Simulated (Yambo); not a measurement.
Yambo run on MgO₂H₂ (space group P-3m1, No. 164). The wavefunctions are LDA (Quantum ESPRESSO, PseudoDojo norm-conserving, 84 Ry, no spin-orbit coupling) ones on a 6×6×4 mesh (12 occupied bands); a = 3.1425 Å, b = 3.1425 Å, c = 4.6168 Å, α = 90.00°, β = 90.00°, γ = 120.00°.

Yambo input:

```
rim_cut
gw0
dyson
el_el_corr
HF_and_locXC
ppa
em1d
RandQpts= 1000000
RandGvec= 1 Ry
EXXRLvcs= 84 Ry
VXCRLvcs= 336 Ry
Chimod= "HARTREE"
% BndsRnXp
 2 | 31 |
%
NGsBlkXp= 3 Ry
% LongDrXp
 1.0 | 1.0 | 1.0 |
%
PPAPntXp= 27.2114 eV
% GbndRnge
 1 | 31 |
%
GTermKind= "none"
DysSolver= "n"
ExtendOut
% QPkrange
 1 | 1 | 12 | 13 |
%
```

k points by index: 1 = Γ.

Table of the .qp output:

```
#    K-point    Band    Eo [eV]    E [eV]    E-Eo [eV]    Vxc [eV]    Vnlxc [eV]    Sc|Eo [eV]    Sc|E [eV]    dSc/dw|Eo [eV]    Re(Z)    Im(Z)
#
    1    12    0.000000    -1.280854    -1.280854    -19.80956    -25.80657    4.428888    4.716157    -6.102307    0.816821    -0.001176
    1    13    4.327376    6.069208    1.741831    -12.16221    -7.319747    -2.838724    -3.100636    -4.091463    0.869293    -0.840762E-3
```
(The two width columns are left out.) Convergence of these settings isn't established.

Geometry of the Materials Project entry, not relaxed at this level.

The distance between layers or molecules is the database entry's, not relaxed here. Functionals without dispersion can leave it too large, which widens gaps and weakens the response across layers: the numbers belong to this cell.
